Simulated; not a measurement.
SnSe:
```yaml
crystal:
  lattice:
    - [1.93722, -5.79098, 0.00000]
    - [1.93722, 5.79098, 0.00000]
    - [0.00000, 0.00000, 6.04928]
  atoms:
    - { symbol: Sn, position: [0.15574, 0.84426, 0.25000] }
    - { symbol: Sn, position: [0.84426, 0.15574, 0.75000] }
    - { symbol: Se, position: [0.81884, 0.18116, 0.25000] }
    - { symbol: Se, position: [0.18116, 0.81884, 0.75000] }
```

Relaxed with r²SCAN+D4. Independent-particle spectrum: no excitons, no local fields, no scissors shift; 0.1 eV broadening; ε₁ of the summed bands alone.

Question: Tabulate the dielectric function from the unnamed program at the r²SCAN+D4 level (PAW).

Answer: 

```tsv
E (eV)	ε₁ xx	ε₂ xx	ε₁ yy	ε₂ yy	ε₁ zz	ε₂ zz
0.0	7.82	0.00	7.45	0.00	14.95	0.00
0.5	7.92	0.00	7.56	0.00	15.49	0.00
1.0	8.28	0.01	8.02	0.00	17.55	0.00
1.5	8.76	0.22	8.55	0.67	24.52	1.65
2.0	9.86	0.26	10.10	0.88	35.76	15.55
2.5	11.32	0.90	9.97	3.94	2.33	31.27
3.0	13.53	4.33	9.48	4.91	-3.16	24.92
3.5	14.17	6.81	8.54	6.72	-8.22	12.89
4.0	12.26	15.36	7.73	7.35	-6.55	8.20
4.5	4.42	17.64	7.26	7.77	-5.07	4.72
5.0	-3.03	15.07	3.62	11.93	-3.30	3.39
5.5	-5.01	9.01	0.21	9.99	-1.82	2.37
6.0	-3.82	5.77	0.55	8.40	-0.26	2.70
6.5	-3.00	3.61	-2.72	8.58	-0.75	2.62
7.0	-1.55	3.27	-3.50	4.33	0.33	1.91
7.5	-0.74	3.65	-1.79	3.18	0.58	3.25
8.0	-1.76	3.91	-0.85	3.42	0.26	4.07
8.5	-1.78	2.79	-1.40	3.50	-1.46	3.81
9.0	-1.61	2.40	-1.90	3.44	-1.77	2.50
9.5	-1.53	1.97	-1.87	2.31	-1.60	1.95
10.0	-1.34	1.53	-1.53	1.75	-1.38	1.31
10.5	-1.19	1.41	-1.41	1.48	-0.95	1.10
11.0	-1.09	1.28	-1.20	1.19	-0.78	1.09
11.5	-1.06	1.05	-0.96	0.99	-0.59	0.89
12.0	-0.89	0.66	-0.85	0.78	-0.52	0.91
```

Question: From ε at 2.0 eV (xx: 9.86 + 0.26i), find n, k, the normal reflectivity and the absorption coefficient.

Answer: n = 3.14, k = 0.041, R = 27 %, α = 2kE/ħc = 8300 cm⁻¹.

With all bands, ε∞ without local fields is 7.90 (xx), 7.54 (yy), 15.0 (zz).

Space group Cmcm. This is a known high-temperature phase of the composition, computed here at zero pressure and temperature. The cell was relaxed with r²SCAN+D4 under the symmetry of its start. At this level the phase is dynamically unstable (imaginary phonons). Spin–orbit coupling is left out wherever it is not named.

Potentials: the later of the program's two PAW sets.
